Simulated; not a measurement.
An input:

Input:
```yaml
crystal:
  lattice:
    - [-2.153055201, 2.153055201, 4.9902277108]
    - [2.153055201, -2.153055201, 4.9902277108]
    - [2.153055201, 2.153055201, -4.9902277108]
  atoms:
    - { symbol: Sr, position: [0.0, 0.0, 0.0] }
    - { symbol: Si, position: [0.3732776088, 0.3732776088, 0.0] }
    - { symbol: Si, position: [0.6267223912, 0.6267223912, 0.0] }
    - { symbol: Pd, position: [0.25, 0.75, 0.5] }
    - { symbol: Pd, position: [0.75, 0.25, 0.5] }
kpoints:
  mp_grid: { grid: [13, 13, 13] }
  band_path:
    path:
      - [[0.0, 0.0, 0.0], [0.0, 0.0, 0.5], [0.25, 0.25, 0.25], [0.0, 0.5, 0.0], [0.0, 0.0, 0.0], [0.5, 0.5, -0.5], [0.2965382031, 0.7034617969, -0.2965382031]]  # Γ-X-P-N-Γ-M-S
      - [[-0.2965382031, 0.2965382031, 0.2965382031], [0.0, 0.0, 0.0]]  # S_0-Γ
      - [[0.0, 0.0, 0.5], [-0.0930764063, 0.0930764063, 0.5]]  # X-R
      - [[0.5, 0.5, -0.0930764063], [0.5, 0.5, -0.5]]  # G-M
    npoints: 12
hamiltonian:
  xc: r2scan
  pseudopotentials: { kind: paw }
scf:
  n_extra_bands: 10
  convergence: { dr2_threshold: 0.0000000001 }
  occupations: { method: gaussian, width: 0.05 }
checkpoint: { write: metal.run }
output:
  forces: true
  stress: true
  eigenvalues: true
  cutoff_correction: 700 eV
  dos:
    e_range: [-15.0, 12.0]
    de: 0.05
    nscf_kmesh: { grid: [20, 20, 20] }
    projected: { site_lists: { cell: [Pd, Si, Sr] } }
```

Task: How many symmetry operations and irreducible k-points will the run report?

Result: 16 operations, 196 of 2197 k-points.

Task: With a cutoff of 500 eV, how many plane waves at Γ?

Result: 2339.

It took very roughly 4 core-minutes on shared server cores.

Space group I4/mmm. The first step of the workflow began from a Materials Project structure, measured or hypothetical; the Crystallography Open Database files this formula in space group No. 139, but the cells were not matched. Whether it is the stable phase at ambient conditions was not checked. The r²SCAN relaxation kept the symmetry of its start; its stability against distortions is not shown here. The run is not spin-polarised.

Potentials: the later of the program's two PAW sets.

The program is a plane-wave DFT code.
